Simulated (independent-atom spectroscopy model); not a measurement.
X-ray reflectivity of Ni / WS₂ / InP

Calculated: specular X-ray reflectivity by Parratt recursion with Névot-Croce roughness and Henke factors; no beam divergence or background; θ is the grazing angle of incidence, not 2θ. Photon energy 8047.8 eV; layers from the top.

```
layer  density (g/cm³)  thickness (nm)  roughness of its top (nm)
   Ni             7.92            2.08                       0.14
  WS₂             6.38            7.05                        0.2
  InP             4.81       substrate                       0.46
```

| θ (°) | log₁₀ R |
| --- | --- |
| 0.1 | -0.01 |
| 0.15 | -0.02 |
| 0.2 | -0.03 |
| 0.25 | -0.04 |
| 0.3 | -0.14 |
| 0.35 | -0.48 |
| 0.4 | -0.80 |
| 0.45 | -1.15 |
| 0.5 | -1.49 |
| 0.55 | -1.75 |
| 0.6 | -1.90 |
| 0.65 | -1.97 |
| 0.7 | -2.02 |
| 0.75 | -2.09 |
| 0.8 | -2.19 |
| 0.85 | -2.32 |
| 0.9 | -2.47 |
| 0.95 | -2.63 |
| 1 | -2.75 |
| 1.05 | -2.84 |
| 1.1 | -2.89 |
| 1.15 | -2.93 |
| 1.2 | -2.97 |
| 1.25 | -3.04 |
| 1.3 | -3.13 |
| 1.35 | -3.25 |
| 1.4 | -3.39 |
| 1.45 | -3.52 |
| 1.5 | -3.63 |
| 1.55 | -3.70 |
| 1.6 | -3.74 |
| 1.65 | -3.78 |
| 1.7 | -3.83 |
| 1.75 | -3.91 |
| 1.8 | -4.01 |
| 1.85 | -4.13 |
| 1.9 | -4.26 |
| 1.95 | -4.36 |
| 2 | -4.42 |
| 2.05 | -4.43 |
| 2.1 | -4.44 |
| 2.15 | -4.44 |
| 2.2 | -4.47 |
| 2.25 | -4.51 |
| 2.3 | -4.57 |
| 2.35 | -4.62 |
| 2.4 | -4.66 |
| 2.45 | -4.67 |
| 2.5 | -4.66 |
| 2.55 | -4.65 |
| 2.6 | -4.64 |
| 2.65 | -4.64 |
| 2.7 | -4.66 |
| 2.75 | -4.69 |
| 2.8 | -4.73 |
| 2.85 | -4.76 |
| 2.9 | -4.79 |
| 2.95 | -4.81 |
| 3 | -4.82 |
| 3.05 | -4.84 |

The reflectivity stays below one half from 0.35° on. Away from its ends the grid shows 1 minimum deeper than 0.02 in log₁₀ R, and log₁₀ R is -4.8 at 3.05°.
